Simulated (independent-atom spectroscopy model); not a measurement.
**Ion backscattering of V₆Ga₅**

Material: V₆Ga₅, density 6.958 g/cm³ (from a DFT-relaxed cell). Calculated for a thin film: kinematic factor at the mean atomic weight, Rutherford cross section in the laboratory frame with L'Ecuyer screening, area = atoms × cross section. Energy loss, isotope splitting and nuclear resonances are left out, resolution is ideal, and atoms about as light as the ion give no peak.

Conditions: 2.3 MeV ⁴He ions, scattering angle 120°.

```
energy (keV)  assignment  relative intensity  kinematic factor  cross section (b/sr)
        1816           V                65.9            0.7896                 0.912
        1936          Ga               100.0            0.8416                  1.66
```

**Question.** How do the shares of the listed intensity compare with the atomic fractions?

**Answer.** Ga: 60.3 % of the intensity, 45.5 % of the atoms; V: 39.7 % of the intensity, 54.5 % of the atoms. The Rutherford cross section grows roughly as Z².
